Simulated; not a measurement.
InSb:
```
InSb
1.0
    4.17345     0.00000     0.00000
   -2.08673     3.61432     0.00000
    0.00000     0.00000     7.34891
In Sb
2 2
Direct
  0.00000   0.00000   0.00000
  0.00000   0.00000   0.50000
  0.33333   0.66667   0.25000
  0.66667   0.33333   0.75000
```

Relaxed with PBEsol. Special points in fractions of this cell's reciprocal vectors: Γ (0.000, 0.000, 0.000); M (0.500, 0.000, 0.000); K (0.333, 0.333, 0.000); A (0.000, 0.000, 0.500); L (0.500, 0.000, 0.500); H (0.333, 0.333, 0.500).

**Question.** List the band energies nearest the Fermi level at these points for the unnamed program at the PBEsol with spin–orbit coupling level (PAW).

**Answer.** In eV from the Fermi level; about four levels below and three above (degenerate sets whole), none deeper than 8.9 eV; points with the same levels are listed once.

| k | below | above |
|---|---|---|
| Γ | -0.79 -0.79 -0.59 -0.59 | 0.03 0.03 0.33 0.33 |
| M | -3.50 -3.50 -1.92 -1.92 | 0.30 0.30 1.14 1.14 |
| K | -2.52 -2.52 -2.36 -2.36 | 4.34 4.34 4.81 4.81 |
| A | -4.48 -4.48 -4.48 -4.48 | 0.12 0.12 0.12 0.12 |
| L | -0.70 -0.70 -0.70 -0.70 | 3.02 3.02 3.02 3.02 |
| H | -0.32 -0.32 -0.21 -0.21 | 0.16 0.16 0.25 0.25 |

Space group P6_3/mmc (NiAs type). The start of the workflow was typed in or built on a structure type; neither database checked (COD, Materials Project) lists it. It is not the phase usual at ambient conditions (space group No. 216). Symmetry was held in the PBEsol relaxation; of distortions, only those at the zone centre were tested.

Potentials: the earlier of the program's two PAW sets. The files were generated under PBE; for other functionals the program regenerates the frozen cores, and for LDA and PBEsol the local potential too.
